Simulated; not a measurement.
**Relaxation of TaV**

All numbers below come from an electronic-structure code, DFT PBE, scalar-relativistic, plane waves, PAW. Settings: 420 eV cutoff, 12×12×12 k-mesh, Gaussian smearing of 0.10 eV, collinear spin.

What was changed: 2 of 4 V sites taken by Ta, cell and atoms relaxed.

Spin-orbit coupling is left out, which matters for the bands and energies of heavy elements. The starting moments were lost, and the run ended without a moment.

Command:

```bash
dft run input.yaml --threads 1 --pin off --max-ram 2560MiB --backend cpu --events-out ev --progress --plain --runs-dir out
```

Input:

```yaml
crystal:
  lattice:
    - [0.0, -3.1581815535, 3.1581815535]
    - [3.1581815535, -3.1581815535, 0.0]
    - [3.1581815535, 0.0, 3.1581815535]
  atoms:
    - { symbol: V, position: [0.0, 0.0, 0.0], spin: 2.0 }
    - { symbol: V, position: [0.25, 0.25, 0.25], spin: 2.0 }
    - { symbol: Ta, position: [0.5, 0.5, 0.5] }
    - { symbol: Ta, position: [0.75, 0.75, 0.75] }
basis:
  ecutwfc: 420
kpoints:
  mp_grid: { grid: [12, 12, 12] }
hamiltonian:
  xc: pbe
scf:
  occupations: { method: gaussian, width: 0.1 }
output:
  forces: true
  stress: true
  eigenvalues: true
  populations: true
magnetization:
  spin_polarized: true
relax:
  adjacent_minimum: "off"
  f_tol: 0.015
  max_steps: 60
  cell: { stress_tol: 0.15 }
```

F is the free energy. Steps run on the plane waves of an earlier cell, but the last one, and at times one on the way, on a freshly chosen basis, so a repeated geometry can differ a little in energy.

At step 2 the energy rises: a step can overshoot before the optimiser corrects it.

Steps:

```tsv
step	F − F(1) (eV)	largest force component (eV/Å)	V (Å³/atom)	P (GPa)
1	0.0000	0.000	15.750	3.13
2	0.0095	0.000	16.381	-3.98
3	-0.0097	0.000	16.021	-0.09
4	-0.0101	0.000	16.021	-0.09
```

Relaxed structure:

```yaml
crystal:
  lattice:
    - [0.00000, -3.17622, 3.17622]
    - [3.17622, -3.17622, 0.00000]
    - [3.17622, 0.00000, 3.17622]
  atoms:
    - { symbol: V, position: [0.00000, 0.00000, 0.00000] }
    - { symbol: V, position: [0.25000, 0.25000, 0.25000] }
    - { symbol: Ta, position: [0.50000, 0.50000, 0.50000] }
    - { symbol: Ta, position: [0.75000, 0.75000, 0.75000] }
```

The structure is cubic, space group Fd-3m (No. 227). Conventional cell: a = 6.352 Å, b = 6.352 Å, c = 6.352 Å, α = 90.00°, β = 90.00°, γ = 90.00°. V (site symmetry -43m) is surrounded by 4 Ta at 2.75 Å and 4 V at 2.75 Å. Ta (site symmetry -43m) has 4 Ta at 2.75 Å and 4 V at 2.75 Å as nearest neighbours.

The run converged. Time: 110 s on 1 thread of Arm Neoverse V2 (shared host), peak memory 0.59 GiB.